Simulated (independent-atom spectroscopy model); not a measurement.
# Data sheet for MnF₃ from an independent-atom model

Density 3.261 g/cm³ (from a DFT-relaxed cell); formula mass 112 g/mol; mass fractions Mn 49.1 %, F 50.9 %.

**Photoelectron survey.** Peak areas are calculated for a homogeneous solid (computed cross sections, dipole angular factors, TPP-2M paths, tabulated binding energies of the elements, no chemical shifts). The TPP-2M gap parameter is set to 0, which shortens the paths if the solid is an insulator. At this photon energy non-dipole terms are ignored and TPP-2M is extrapolated. Listed are full shells bound by more than 14 eV, with kinetic energy above 150 eV and area above 1 % of the strongest (a doublet is listed only if both partners pass the cuts on binding and kinetic energy, and then whole if its stronger partner passes 1 %); Auger lines and the 2s levels of N, O and F are left out, and shallow levels are bands in real solids.

Conditions: photon energy 5414.7 eV, 60° between source and analyser.

```tsv
binding energy (eV)	assignment	relative intensity
47.2	Mn 3p	10.3
82.3	Mn 3s	13.8
638.7	Mn 2p3/2	49.7
649.9	Mn 2p1/2	26.4
685.4	F 1s	100.0
769.1	Mn 2s	86.6
```

**Core-loss edges.** Simulated for a thin specimen: atoms × partial cross section (first Born approximation, Dirac-Hartree-Slater continuum), single scattering, no white lines or giant resonances. Listed are K, p, d and f edges from 35 to 3200 eV; where a pair is split by more than 0.35 of the window only the lower edge is given, and overlap of windows is ignored.

Conditions: 100 keV beam, collection semi-angle 10 mrad, window 50 eV.

```csv
edge (eV),assignment,relative intensity,cross section (b)
47,"Mn M2,3",100.0,31200
639,"Mn L2,3",5.1,1600
685,F K,4.0,413
```

**X-ray optical constants.** Computed refractive index n = 1 − δ + iβ (Henke tables, independent atoms, no near-edge structure). The attenuation length counts photoabsorption alone, and no critical angle is given where β exceeds 0.3 δ.

```tsv
hν (eV)	δ	β	attenuation length (μm)	critical angle (°)
83.8	4.953e-02	3.248e-02	0.0363	–
91.84	4.296e-02	2.535e-02	0.0424	–
622	7.370e-04	8.720e-05	1.82	2.20
929.7	6.549e-04	2.807e-04	0.378	–
932	6.527e-04	2.784e-04	0.380	–
1340	3.520e-04	7.878e-05	0.935	1.52
1740	2.120e-04	3.081e-05	1.84	1.18
2984.3	7.123e-05	4.127e-06	8.01	0.684
6403.8	1.437e-05	2.249e-07	68.5	0.307
12398.4	4.127e-06	1.125e-07	70.7	0.165
17479.3	2.074e-06	3.011e-08	187	0.117
```

The total electron density is 0.912 per Å³.

**Electron-excited X-ray lines.** Simulated for a thin foil from relativistic binary-encounter-Bethe cross sections with tabulated yields, Coster-Kronig feeding and branching; no absorption or detector response. Only a fixed set of main lines is modelled (Kα, Kβ; from Sc Lℓ, Lη, Lα, Lβ1-4,6,15, Lγ1-3; from Gd Mα and Mβ, which are rough), and Siegbahn partners within 80 eV are merged at their weighted mean. Lines under 0.5 % are left out.

Conditions: 120 keV beam, spectrum up to 20 keV.

| energy (keV) | assignment | relative intensity |
| --- | --- | --- |
| 0.556 | Mn Lℓ | 5.0 |
| 0.568 | Mn Lη | 1.5 |
| 0.637 | Mn Lα1,2 | 37.3 |
| 0.648 | Mn Lβ1 | 11.5 |
| 0.677 | F Kα1,2 | 100.0 |
| 0.720 | Mn Lβ3,4 | 2.3 |
| 5.895 | Mn Kα1,2 | 54.6 |
| 6.490 | Mn Kβ1,3 | 7.3 |
